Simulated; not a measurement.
Task: Bi2TeSe2 in space group R-3m (No. 166; Bi on 6c, Te on 3a, Se on 6c) is relaxed with r²SCAN+D4 (plane waves, PAW). What lattice parameters of the conventional cell result?

Result: a = 4.242 Å, c = 29.986 Å.

Task: Give the free coordinates with the occupied sites.

Result: In one choice of origin and axes:

| atom | site | symmetry | x | y | z |
|---|---|---|---|---|---|
| Bi | 6c | 3m | 0.0000 | 0.0000 | 0.4041 |
| Te | 3a | -3m | 0.0000 | 0.0000 | 0.0000 |
| Se | 6c | 3m | 0.0000 | 0.0000 | 0.2127 |

Task: Is it a metal or does it have a gap at this level?

Result: A gap of 1.03 eV, direct.

The first step of the workflow began from a Materials Project structure, measured or hypothetical; the Crystallography Open Database files this formula in space group No. 166, but the cells were not matched. Whether it is the stable phase at ambient conditions was not checked. The r²SCAN+D4 relaxation kept the symmetry of its start; whether a distortion lowers the energy is not shown. Spin–orbit coupling is left out wherever it is not named.

Potentials: the later of the program's two PAW sets.
